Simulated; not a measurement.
**How much do the gradients of Ba8Fe3N8 depend on the method?**

Cell: a computed structure from the Materials Project (it need not be an observed phase).

Space group C2/m (No. 12); a = 19.7614, b = 5.7102, c = 7.9117 Å, β = 106.07°.

| site | Wyckoff | site symmetry | x | y | z |
| --- | --- | --- | --- | --- | --- |
| Ba1 | 4i | m | 0.0281 | 0.0000 | 0.2687 |
| Ba3 | 4i | m | 0.3322 | 0.0000 | 0.5284 |
| Ba5 | 4i | m | 0.3980 | 0.0000 | 0.0516 |
| Ba7 | 4i | m | 0.7969 | 0.0000 | 0.1948 |
| Fe9 | 2d | 2/m | 0.5000 | 0.0000 | 0.5000 |
| Fe10 | 4i | m | 0.1855 | 0.0000 | 0.2003 |
| N12 | 4i | m | 0.1091 | 0.0000 | 0.0208 |
| N14 | 4i | m | 0.1787 | 0.0000 | 0.4133 |
| N16 | 4i | m | 0.2699 | 0.0000 | 0.1652 |
| N18 | 4i | m | 0.5212 | 0.0000 | 0.3025 |

One atom of each set is listed; the run and its k-mesh use a cell of 19 atoms with edges of 10.28, 10.28, 7.91 Å.

First run. Computed with an electronic-structure code: DFT, PBE, plane waves and PAW, scalar-relativistic, collinear spin, 420 eV cutoff, Γ-centred 6×6×4 k-points, Fermi–Dirac smearing 0.05 eV. Start moments as typed (μB): 3 on each Fe, none on the rest.

| site | V_zz (10²¹ V/m²) | η | m (μB) |
| --- | --- | --- | --- |
| Ba1 | 8.48 | 0.47 | 0.02 |
| Ba3 | 15.31 | 0.64 | 0.02 |
| Ba5 | -8.89 | 0.76 | 0.02 |
| Ba7 | 15.28 | 0.39 | 0.03 |
| Fe9 | 2.92 | 0.38 | 0.67 |
| Fe10 | -2.87 | 0.21 | 1.43 |
| N12 | 0.35 | 0.21 | 0.07 |
| N14 | 0.56 | 0.38 | 0.09 |
| N16 | 0.18 | 0.06 | 0.08 |
| N18 | -4.12 | 0.11 | -0.01 |

Second run. The same atoms and settings, except that the functional is r2SCAN, the cutoff is 500 eV and the mesh is 6×6×5.

(1) What does the second run give?

## Answers

(1) 

```
site   V_zz     η  change of V_zz  m (μB)
 Ba1  11.88  0.85           +3.40    0.02
 Ba3  18.32  0.73           +3.01    0.02
 Ba5  -9.26  0.95           -0.37    0.02
 Ba7  16.82  0.33           +1.54    0.02
 Fe9  -22.8  0.08               –    2.25
Fe10  -2.06  0.16           +0.81    1.70
 N12  -0.90  0.63               –    0.05
 N14  -0.82  0.55               –    0.05
 N16  -0.52  0.83               –    0.05
 N18  -2.26  0.59           +1.86    0.07
```

The largest change of V_zz along a kept axis is on Ba1, from 8.48 to 11.88. The whole tensor moves most on Fe9, by 20.98 along its most changed direction. In per cent, |V_zz| changes by +4 to +40 on Ba, -28 on Fe, -45 on N (all sites that start above 2, bar those whose gradient vanishes or changes sign or whose main axis turns by over 40°). Where |V_zz| stays above 0.1 and the axes keep their order, η moves most on Ba1, from 0.47 to 0.85. On N18 V_xx and V_yy change places (or their axes turn by over 50°), so the two values of η hide a larger change. On Fe9, N14, N12, N16 the largest principal value lies along another axis in the second run, so the two V_zz can't be compared directly. The absolute magnetisation of the cell goes from 6.2 to 9.0 μB. Isomer shifts (Fe against α-Fe, from the density at the nucleus and a line fitted to measured compounds for each functional; the lines scatter by about 0.1 mm/s, so smaller changes between functionals mean little): Fe9 -0.42 → -0.38 mm/s; Fe10 -0.69 → -0.66 mm/s.

Without spin–orbit coupling (the program notes it for Ba) the gradients can shift by some per cent, and by up to a factor of two, as the program warns. Semilocal functionals can leave a metal where correlation in the d or f shell opens a gap in the real compound, and that would change the values at and beside Fe. With these PAW files V_zz is typically within 2 to 3 % of all-electron values, but misses above 10 % occur on Fe. All moments are parallel here, as the start or the cell imposes; many such compounds order antiparallel, where fields and spin densities carried over to other atoms largely cancel. The magnetic order is the one that the run reached from its start moments, not necessarily the measured one.
For the first run: The largest force is 0.3 eV/Å, so the atoms aren't at the calculated equilibrium and relaxing them would move these values.
For the second run: The largest force is 1.9 eV/Å, so the atoms aren't at the calculated equilibrium and relaxing them would move these values. The program didn't check the stability of this electronic state in full, so a lower one may lie near.

Of two timed runs behind this (inputs of 19 atoms), the shorter needed 18 min of wall time and the longer 33 min, on 2 threads of Intel Xeon at 2.5 GHz (Skylake/Cascade Lake). Launch command: `dft run input.yaml --threads 2 --pin off --max-ram 5120MiB --backend cpu --events-out ev --progress --plain --runs-dir out`. The hosts were shared with other jobs. The program was a development build.
